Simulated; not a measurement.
Response of LaTl to small distortions

```xyz
2
Lattice="3.9360 0.0000 0.0000 0.0000 3.9360 0.0000 0.0000 0.0000 3.9360" Properties=species:S:1:pos:R:3 pbc="T T T"
La    0.0000    0.0000    0.0000
Tl    1.9680    1.9680    1.9680
```

Atom numbers follow the list: La1, Tl2.

The cell is COD entry 1523872, as deposited and not checked against the literature; nothing was relaxed.

No spin–orbit coupling, which matters for the heavy atoms here.

Level of theory: DFT, PBE, all-electron PAW with datasets made for the crystal, scalar-relativistic.

Sampling and basis: a Γ-centred 10×10×10 k mesh, Fermi–Dirac smearing of 0.05 eV, cutoff 260 eV (chosen by the program for this cell), no spin polarisation.

The unchanged cell is at 2.30 GPa.

In a metal, stresses and small energies carry noise from the k mesh.

x, y and z are the Cartesian axes of the cell as listed; fractional coordinates follow a strain, and an engineering shear is twice the off-diagonal strain component.

With z strained by -4 % at fixed volume: energy change +4 meV/atom; stress change (xx, yy, zz, yz, xz, xy) -0.44, -0.44, 0.69, 0.00, 0.00, 0.00 GPa, compression positive.

With z strained by +3 % at fixed volume: energy change +2 meV/atom; stress change (xx, yy, zz, yz, xz, xy) 0.13, 0.13, -0.36, 0.00, 0.00, 0.00 GPa, compression positive.

**Question.** With this change (atom 1 (La) moved by (0.0300, 0.0000, 0.0000) Å), what becomes of the energy and stress and forces?

**Answer.** Energy change under 1 meV/atom; stress change (xx, yy, zz, yz, xz, xy) 0.01, 0.01, 0.01, 0.00, 0.00, 0.00 GPa, compression positive; change of the force on La1 (-0.059, 0.000, 0.000) eV/Å.

**Question.** What force constant does this one finite step give for La1 along its displacement (all its periodic images move with it)?

**Answer.** k = −ΔF·u/|u|² = 1.96 eV/Å², so the force pulls the atom back.

Cost: 4 timed runs behind this (inputs of 2 atoms) took 20 to 39 s of wall time each, on one thread of Arm Neoverse N1 (where recorded). Some hosts were shared with other jobs. The program was a development build.
